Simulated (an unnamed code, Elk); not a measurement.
**Core-level binding energy of Hg in LuHg**

```
CELL_PARAMETERS angstrom
0.00000 3.60700 3.60700
3.60700 0.00000 3.60700
3.60700 3.60700 0.00000
ATOMIC_POSITIONS crystal
Lu 0.25000 0.25000 0.25000
Lu 0.75000 0.75000 0.75000
Hg 0.00000 0.00000 0.00000
Hg 0.50000 0.50000 0.50000
```

The cell is entry 1523433 of the Crystallography Open Database, unrelaxed.

All numbers are PBEsol results (scalar-relativistic) from Elk 11.2.3 (with local patches), with a Γ-centred 6×6×6 k mesh, Fermi–Dirac smearing of 0.082 eV, R·Kmax = 7, lmax = 8, sphere radii Lu 2.80, Hg 2.80 bohr, no spin polarisation. Methods: all-electron APW+lo with Dirac cores.

Spin–orbit coupling is left out of the bands (the Dirac cores keep it), which matters for the heavy atoms. Elk's basis wasn't converged run by run.

Part or all of an electron is taken from a core state of atom 3 (Hg) and put into the lowest empty bands, so the cell stays neutral. The hole repeats at 5.1 Å and is shared by both spins, which makes its energy higher than that of a spin-polarised hole, most of all for deep s shells.

```json
{"hole": "0.50 in 4f7/2", "ground-state level below the Fermi level (eV)": "91.91", "ΔE per electron (eV)": "95.72", "level below the new Fermi level (eV)": "99.67", "valence charge drawn into the sphere (e)": "0.386"}
{"hole": "1.00 in 4f7/2", "ground-state level below the Fermi level (eV)": "91.91", "ΔE per electron (eV)": "99.72", "level below the new Fermi level (eV)": "?", "valence charge drawn into the sphere (e)": "0.752"}
```

Problem. Fill in "level below the new Fermi level (eV)" for the row "1.00 in 4f7/2".

Solution. 107.95.

Problem. Which two entries should agree by Slater's transition-state argument, and do they?

Solution. The level at half a hole and the energy of the whole hole: 99.67 against 99.72 eV, a difference of -0.05 eV. The whole hole costs 7.8 eV more than the depth of the ground-state level.

Problem. What does the unnamed code give on PAW files with a hole dataset, in the same cell and mesh (cutoff 420 eV, files made under PBE, valence without spin)?

Solution. 4f 100.89 eV. For p, d and f shells these are weighted means of the spin–orbit lines, which lie above the line of higher j. The two programs treat the hole's spin and the core's relativity in different ways, so their absolute values needn't agree.

Wall-clock times with 4 atoms in the input: unnamed code, 13 s, on one thread of Arm Neoverse V2. The hosts were shared with other jobs. The unnamed code was a development build.
